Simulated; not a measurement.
Starting cell, FeS$_{2}$ (marcasite type, space group Pnnm):

```
FeS2
1.0
    4.36732     0.00000     0.00000
    0.00000     5.33312     0.00000
    0.00000     0.00000     3.34446
Fe S
2 4
Direct
  0.00000   0.00000   0.00000
  0.50000   0.50000   0.50000
  0.20715   0.37442   0.00000
  0.70715   0.12558   0.50000
  0.29285   0.87442   0.50000
  0.79285   0.62558   0.00000
```

In this cell atom 4 (S, nearest neighbour Fe at 2.192 Å; its periodic images, 3.3 Å or more away, move with it) is moved by u·(0.707, 0.707, 0.000) + v·(0.000, 0.000, 1.000); the rest is frozen.

These are PBEsol (plane waves to 420 eV, PAW, scalar-relativistic) values and carry that method's errors. k mesh 6×5×8 (Γ-centred), Fermi-Dirac smearing 0.05 eV. Points where atoms come too close for the PAW data are left out (x in tables, blank in figures). As the smearing reaches across the gap at some points, energies and forces of such displacements shift with the k mesh and the smearing. Fu and Fv are the components of the force on the atom. FeS2 is run without spin polarisation. FeS2 was relaxed with its symmetry unable to fall. Relaxed FeS2 has the space group of a phase filed in the COD or a table of measured cells, and wasn't matched to it further.

| Fv (eV/Å) | u = -0.720 | u = -0.360 | u = 0.000 | u = 0.360 | u = 0.720 |
|---|---|---|---|---|---|
| v = -0.720 | -3.03 | ___ | x | x | x |
| v = -0.360 | -3.58 | 2.42 | 4.67 | 5.42 | 4.61 |
| v = 0.000 | x | 0.00 | 0.00 | 0.00 | 0.00 |
| v = 0.360 | 3.58 | -2.42 | -4.67 | -5.42 | -4.61 |
| v = 0.720 | 3.03 | ___ | x | x | x |

Task: Fill in the missing entries.

Result: 
- v = -0.720, u = -0.360: 3.70
- v = 0.720, u = -0.360: -3.70

(A displaced cell: forces are minus the slopes of the energy, force constants its curvatures, and phonons follow from these.)
